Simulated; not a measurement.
Consider the following.

Si:
```
CELL_PARAMETERS angstrom
      3.81653     0.00000     0.00000
     -1.90827     3.30521     0.00000
      0.00000     0.00000     6.31205
ATOMIC_POSITIONS crystal
  Si 0.33333 0.66667 0.06306
  Si 0.66667 0.33333 0.93694
  Si 0.66667 0.33333 0.56306
  Si 0.33333 0.66667 0.43694
```

This is the PBE+D3(BJ)-relaxed structure. x, y and z are the axes in which the lattice vectors are written.

Question: All from PBE+D3(BJ) in a plane-wave PAW code, unless another level is named. Estimate the Poisson's ratio.

Answer: 0.23.

Question: Predict the elastic constants (relaxed ions, GPa).

Answer: C11 = 189, C12 = 53.8, C13 = 37.2, C33 = 216, C44 = 48.4.

Space group P6_3/mmc. The workflow started from a Materials Project entry (that database holds measured and hypothetical structures alike); the Crystallography Open Database copy checked does not list it. It is not the phase usual at ambient conditions (space group No. 227). The PBE+D3(BJ) relaxation kept the symmetry of its start; its stability against distortions is not shown here.

Potentials: the later of the program's two PAW sets.
